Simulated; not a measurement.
A run. Input:

Input:
```yaml
crystal:
  lattice:
    - [3.9376344425, 2.2733943054, 2.6967047263]
    - [-3.9376344425, 2.2733943054, 2.6967047263]
    - [0.0, -4.5467886107, 2.6967047263]
  atoms:
    - { symbol: Cs, position: [0.5, 0.5, 0.5] }
    - { symbol: Sb, position: [0.0, 0.0, 0.0] }
    - { symbol: F, position: [0.6975291322, 0.0774890511, 0.8121873436] }
    - { symbol: F, position: [0.3024708678, 0.9225109489, 0.1878126564] }
    - { symbol: F, position: [0.8121873436, 0.6975291322, 0.0774890511] }
    - { symbol: F, position: [0.1878126564, 0.3024708678, 0.9225109489] }
    - { symbol: F, position: [0.0774890511, 0.8121873436, 0.6975291322] }
    - { symbol: F, position: [0.9225109489, 0.1878126564, 0.3024708678] }
kpoints:
  mp_grid: { grid: [6, 6, 6] }
hamiltonian:
  xc: r2scan
  pseudopotentials: { kind: paw }
scf:
  occupations: { method: fixed }
checkpoint: { read: static.run }
output: { write_density: true, elf: true, volumetric_format: npy }
```

Output (shortened):

```
Pseudopotential: Cs, paw, valence charge 9
Pseudopotential: Sb, paw, valence charge 15
Pseudopotential: F, paw, valence charge 7
Functional definition: r2SCAN
Crystal: 8 atoms, lattice volume = 144.842 Å³
Basis set: ecut = 500 eV, 3723 PW (Γ), exchange–correlation on 160×160×160 points (64 copies of the dense FFT grid, shifted against one another)
Bands: 41, of which v1, the nominal top of the filled ones, is band 33 counted from 1 (32 counted from 0)
Symmetry: 6 space group operations
Space group: R-3 (ITA 148), of the structure as read, at distance tolerance 5.3e-5 Å
k-points: 40 of 216
Stability of the state it starts from, as read at its close in the unpolarized treatment …
iter 1 solved again at ethr=2.87e-8 eV; its pass at ethr=3.10e-3 eV (dr2=1.89e-5 eV) is discarded
SCF iter   1: F=—  HF=-17048.599609 eV  |F-HF|=—  |Δ(HF+E_count)|=         —  Δρ=5.72e-7  dr2=1.88e-10  dr2_τ=2.04e-11  ethr=2.87e-8  ⟨swp⟩=3.2  Hψ=11098  notcnv=0  defer=239
preconditioner: auto → Resta (q_TF=auto, 2.393 Å⁻¹)
SCF iter   2: F=-17048.599609 eV  HF=-17048.599609 eV  |F-HF|=1.09e-11  |Δ(HF+E_count)|=   3.74e-8  Δρ=3.55e-7  dr2=9.30e-11  dr2_τ=1.53e-11  ethr=1.00e-12  ⟨swp⟩=13.4  Hψ=9195  notcnv=0
SCF 1 converged in 2 iterations: F = -17048.599609 eV  dr2 = 9.30e-11
SCF converged after 2 iterations
Free energy (F): -17048.599609 eV
Harris-Foulkes:  -17048.599609 eV  (|F-HF|=1.09e-11)
Internal energy: -17048.599609 eV  (E = F + TS)
E sigma→0 (E₀):  -17048.599609 eV
Fermi energy:    -0.302412 eV
--- Per-component energies (eV) ---
  E_band       = -651.122709
  E_kinetic    = 1599.293933
  E_local      = -7122.904497  (includes V_loc(G=0)·N_el)
  E_nonlocal   = 840.233442
  E_hartree    = 2933.248692
  E_xc         = -763.643587
  E_vxc        = -936.000489  (∫ρ·V_xc dr)
  E_paw        = -10925.751809  (= ΣΔE_a)
  E_vpaw       = -963.628329  (= ΣTr[D̂ρ^β])
  E_aug_tail   = 0.006050  (compensation charges beyond the density's cutoff)
  E_vtau       = 65.379701  (kinetic-family band-sum trace: ∫τ·v_τ [+ j·A + Jᵃ·Aᵃ] dr)
  E_ewald      = -3609.449400
  E_core_change = 0.367567  (= ΣΔE_core)
  E_smearing   =  0.000000  (= −TS)
  E_closure    = 0.000000  (closes the sum)
  Σ components = -17048.599609   (vs F -17048.599609, Δ=0.00e0)
  [band-id]    e_kinetic+e_local+e_nonlocal+2·e_hartree+e_vxc+e_vpaw+e_augmentation_tail+e_vtau = -651.122805   (vs E_band -651.122709, Δ=-9.67e-5)
--- Band table (eV; the first three rows and the last of 40) ---
  k-point 0: bands = ["-28.0296", "-28.0296", "-27.4255", "-27.4241", "-27.4241", "-22.4310", "-21.5458", "-21.5156", "-21.5156", "-20.5124", "-20.5124", "-16.7759", "-6.6913", "-3.8671", "-3.8671", "-3.7219", "-3.2835", "-3.0258", "-3.0258", "-2.0223", …
  k-point 1: bands = ["-28.0297", "-28.0295", "-27.4255", "-27.4241", "-27.4240", "-22.4205", "-21.5544", "-21.5229", "-21.5118", "-20.5145", "-20.5105", "-16.7756", "-6.6950", "-3.8242", "-3.8162", "-3.7079", "-3.3408", "-3.0983", "-3.0855", "-2.0023", …
  k-point 2: bands = ["-28.0298", "-28.0294", "-27.4255", "-27.4241", "-27.4240", "-22.3983", "-21.5818", "-21.5286", "-21.5041", "-20.5188", "-20.5070", "-16.7751", "-6.7029", "-3.7329", "-3.6868", "-3.6498", "-3.4549", "-3.2584", "-3.2120", "-1.9674", …
  k-point 39: bands = ["-28.0297", "-28.0297", "-27.4256", "-27.4238", "-27.4238", "-22.3159", "-21.6045", "-21.5368", "-21.5368", "-20.5300", "-20.5300", "-16.7837", "-6.6462", "-3.7367", "-3.5988", "-3.5260", "-3.5260", "-3.4540", "-3.4540", "-1.4655", …
```

Cost: very roughly 40 core-seconds on shared cores.

The workflow started from a Materials Project entry (that database holds measured and hypothetical structures alike); the Crystallography Open Database files this formula in space group No. 148, but the cells were not matched. Whether it is the stable phase at ambient conditions was not checked. The cell was relaxed with r²SCAN under the symmetry of its start; whether a distortion lowers the energy is not shown. Scalar-relativistic: spin–orbit coupling is off unless named, which matters more the heavier the elements.

Potentials: the later of the program's two PAW sets.

The program is a plane-wave DFT code.
